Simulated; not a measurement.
Relaxed-ion elastic tensor of CdWO$_{4}$ in space group P2/c (No. 13; Cd on 2f, W on 2e, O on 4g, O on 4g) in GPa (Voigt order), DFT-r²SCAN with PAW potentials; density 7.95 g/cm³, 12.54 Å³ per atom.

```
  204    102    116    0.0    3.2    0.0
  102    163   92.0    0.0  -16.0    0.0
  116   92.0    243    0.0   14.2    0.0
  0.0    0.0    0.0   54.0    0.0  -18.2
  3.2  -16.0   14.2    0.0   59.7    0.0
  0.0    0.0    0.0  -18.2    0.0   23.5
```

Question: Is the crystal mechanically stable?

Answer: Yes: the smallest eigenvalue of C is 15.0 GPa.

Question: Work out the Voigt, Reuss and Hill averages.

Answer: K_V = 137, K_R = 131, K_H = 134; G_V = 47.5, G_R = 34.6, G_H = 41.0 GPa.

Question: Give Young's modulus, Poisson's ratio, Pugh's ratio and the universal anisotropy index.

Answer: E = 9KG/(3K + G) = 112 GPa; ν = 0.36; K/G = 3.26 (ductile by the Pugh limit of 1.75); A_U = 5G_V/G_R + K_V/K_R − 6 = 1.91.

Question: Estimate the sound speeds and the Debye temperature.

Answer: v_l = √((K + 4G/3)/ρ) = 4870 m/s, v_t = √(G/ρ) = 2270 m/s, mean 2560 m/s; Θ = (h/k)(3n/4πV)^(1/3) v_m = 328 K.

Question: How much does each axis shrink under pressure?

Answer: Linear compressibilities β_i = Σ_j S_ij (j = 1 to 3): x 1.9, y 4.0, z 1.6 per TPa.

The first step of the workflow began from a Materials Project structure, measured or hypothetical; the Crystallography Open Database files this formula in space group No. 13, but the cells were not matched. Its standing as an ambient phase is unchecked. The cell was relaxed with r²SCAN under the symmetry of its start; its stability against distortions is not shown here. The run is not spin-polarised. No Hubbard U is applied. Spin–orbit coupling is left out wherever it is not named.

Potentials: the later of the program's two PAW sets.
